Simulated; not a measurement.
MoP (WC type, space group P-6m2)

```
CELL_PARAMETERS angstrom
      3.24080     0.00000     0.00000
     -1.62040     2.80662     0.00000
      0.00000     0.00000     3.19537
ATOMIC_POSITIONS crystal
  Mo 0.00000 0.00000 0.00000
  P  0.66667 0.33333 0.50000
```

The atoms are displaced by Q × the pattern below (from a DFPT mode at Γ, largest move 1; Q in Å), at fixed cell.

```tsv
atom	x	y	z
Mo1	0.000	0.000	0.323
P2	0.000	0.000	-1.000
```

Method: PBE (plane waves to 420 eV, PAW, scalar-relativistic). k mesh 16×16×15 (Γ-centred), Fermi-Dirac smearing 0.05 eV. The energy includes the smearing's −TS. With partly filled bands, energies and forces of such displacements shift with the k mesh and the smearing. MoP is run without spin polarisation. MoP was relaxed with its symmetry unable to fall. ΔE is measured from the undisplaced structure. The last digit holds for this mesh only.

| Q (Å) | ΔE (meV/cell) |
|---|---|
| -0.180 | 362.9 |
| -0.150 | 253.9 |
| -0.120 | 163.6 |
| -0.090 | withheld |
| -0.060 | 41.3 |
| -0.030 | 10.4 |
| 0.000 | 0.0 |
| 0.030 | 10.4 |
| 0.060 | 41.3 |
| 0.090 | withheld |
| 0.120 | 163.6 |
| 0.150 | 253.9 |
| 0.180 | 362.9 |

Problem. Fit an even polynomial form (powers 2, 4) to the given rows and predict ΔE at Q = -0.090.

Solution. Least squares on the 11 given rows: ΔE = (11490)·Q² + (-8860)·Q⁴, in meV/cell with Q in Å; root-mean-square residual 0.08 meV/cell. At -0.090 the fit gives 92.5 meV/cell; the calculation gives 92.6 meV/cell, so the interpolation is off by -0.1 (-0.1 %). The quadratic term alone would give 93.1 meV/cell.

(A displaced cell: forces are minus the slopes of the energy, force constants its curvatures, and phonons follow from these.)
